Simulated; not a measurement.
Stress against strain in TlSn

```yaml
crystal:
  lattice:
    - [3.61473, 0.00000, 0.00000]
    - [0.00000, 3.61473, 0.00000]
    - [0.00000, 0.00000, 4.37500]
  atoms:
    - { symbol: Tl, position: [0.00000, 0.00000, 0.00000] }
    - { symbol: Sn, position: [0.50000, 0.50000, 0.50000] }
```

Atoms are numbered in the order listed.

The geometry is COD entry 1539744, unchecked; take it as a test cell.

No spin–orbit coupling, which matters for the heavy atoms here.

The calculation used an electronic-structure code, DFT, LDA, all-electron LAPW, scalar-relativistic.

Settings: a Γ-centred 9×9×8 k mesh, Fermi–Dirac smearing of 0.08 eV, basis error target 0.25 meV/atom, no spin polarisation.

The strain is applied along the Cartesian axes of the cell as listed (the other components stay zero). Fractional coordinates are held (clamped ions).

σ is the change of stress from the unstrained cell, whose pressure is -3.29 GPa (positive in compression); in σ tension is positive, so slopes are stress–strain coefficients at that pressure. In a metal the k mesh adds noise.

Only quantities that a quadratic follows smoothly over the whole series are listed; rougher ones are left out.

```tsv
εzz	σzz (GPa)	σxx (GPa)
-0.0200	-0.83	-0.67
-0.0100	-0.39	-0.33
0.0000	0.00	0.00
0.0200	0.65	0.63
```

(1) Fit the series and read off the stiffness at zero strain.

(2) One run, at εzz = 0.0100, is withheld. Predict its row.

## Answers

(1) Least-squares fits y = p0 + p1 x + p2 x² to the rows give σzz (GPa): p1 = 37, p2 = -230; σxx (GPa): p1 = 32.5, p2 = -50. So C33 = 37 GPa and C13 = 32 GPa, for these axes.

(2) The fits give 0.35, 0.32; the run gave 0.34, 0.32.

Cost: 5 timed runs behind this (inputs of 2 atoms) took 17 to 29 s of wall time each (median 17 s), on one thread of Intel Xeon 6975P-C (Granite Rapids). Launch command: `dft run input.yaml --threads 1 --pin off --max-ram 3072MiB --backend cpu --events-out ev --progress --plain --runs-dir out`. The hosts were shared with other jobs. The program was a development build.
